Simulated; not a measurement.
Na$_{2}$CO$_{3}$ in space group P6_3/mmc (No. 194; Na on 2c, Na on 2a, C on 2d, O on 6h) at seven volumes, the unnamed program at the PBE level (PAW), shape and atoms relaxed at each. One row is withheld.

```tsv
V (Å³/atom)	P (GPa)	gap on the k-mesh (eV)
11.613	?	?
11.996	2.77	3.41
12.379	1.28	3.30
12.762	0.00	3.19
13.144	-1.05	3.08
13.527	-1.94	2.98
13.910	-2.65	2.89
```

**Question.** Fit the shown pressures and predict the withheld one.

**Answer.** P = (3/2)B₀(x^(7/2) − x^(5/2))[1 + (3/4)(B′ − 4)(x − 1)] with x = (V₀/V)^(2/3). Least squares on the six rows gives V₀ = 12.763 Å³/atom, B₀ = 38.3 GPa, B′ = 5.03. At V = 11.613, x = 1.0650 and P = 4.59 GPa. The run itself gave 4.58 GPa.

**Question.** Do the same for the gap.

**Answer.** A parabola in y = ln(V/V₀) gives E_g = 3.19 + (-3.6)y + (1)y² eV; at y = -0.0944 that is 3.53 eV. The run gave 3.54 eV.

The first step of the workflow began from a Materials Project structure, measured or hypothetical; the Crystallography Open Database copy checked does not list it. COD files the formula under space group No. 12, so this cell is another polymorph or a model. Its standing as an ambient phase is unchecked. The PBE relaxation kept the symmetry of its start; whether a distortion lowers the energy is not shown.

Potentials: the later of the program's two PAW sets.
